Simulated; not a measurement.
Here is the system:

Starting cell, SbO2 (space group C2/c):

```
SbO2
1.0
    5.97415    -2.41386     0.00000
    5.97415     2.41386     0.00000
   -1.41515     0.00000     5.14582
Sb O
4 8
Cartesian
  4.91279   1.07669   3.85937
  5.62036  -1.07669   1.28646
  2.98708   1.20693   0.00000
  2.27950  -1.20693   2.57291
  4.81197   0.42196   0.16300
  5.72118  -0.42196   4.98282
  6.42875   0.42196   2.40991
  4.10440  -0.42196   2.73591
  8.52020   0.28243   4.29309
  2.01295  -0.28243   0.85273
  1.30538   0.28243   3.42564
  9.22778  -0.28243   1.72018
```

The atoms are displaced by Q × the pattern below (from a DFPT mode at Γ, largest move 1; Q in Å), at fixed cell.

| atom | x | y | z |
|---|---|---|---|
| Sb1 | 0.000 | 0.145 | 0.000 |
| Sb2 | 0.000 | 0.145 | 0.000 |
| Sb3 | 0.130 | 0.028 | 0.031 |
| Sb4 | -0.130 | 0.028 | -0.031 |
| O5 | -0.290 | -0.746 | -0.599 |
| O6 | -0.290 | -0.746 | -0.599 |
| O7 | 0.290 | -0.746 | 0.599 |
| O8 | 0.290 | -0.746 | 0.599 |
| O9 | -0.379 | 0.086 | 0.064 |
| O10 | -0.379 | 0.086 | 0.064 |
| O11 | 0.379 | 0.086 | -0.064 |
| O12 | 0.379 | 0.086 | -0.064 |

All values below come from LDA (plane waves to 420 eV, PAW, scalar-relativistic). k mesh 6×6×5 (Γ-centred), Fermi-Dirac smearing 0.05 eV. Energies are smeared free energies. SbO2 was relaxed with its symmetry unable to fall. Spin-orbit coupling is left out, though Sb is heavy. This is one of several known forms of SbO2; the measured ambient cells at hand have space group No. 33. ΔE is measured from the undisplaced structure.

The scan covers Q from -0.180 to 0.180 Å in 13 points.

**Question.** Is the energy the same for equal positive and negative displacements?

**Answer.** Even: the same for both signs.

**Question.** What is the energy change at Q = 0.180 Å?

**Answer.** 560 meV/cell.

**Question.** What harmonic wavenumber does the curvature at Q = 0 give?

**Answer.** 335 cm⁻¹.

(For displaced atoms, the force is minus the slope of the energy, and its curvature is a force constant, which sets phonon frequencies.)
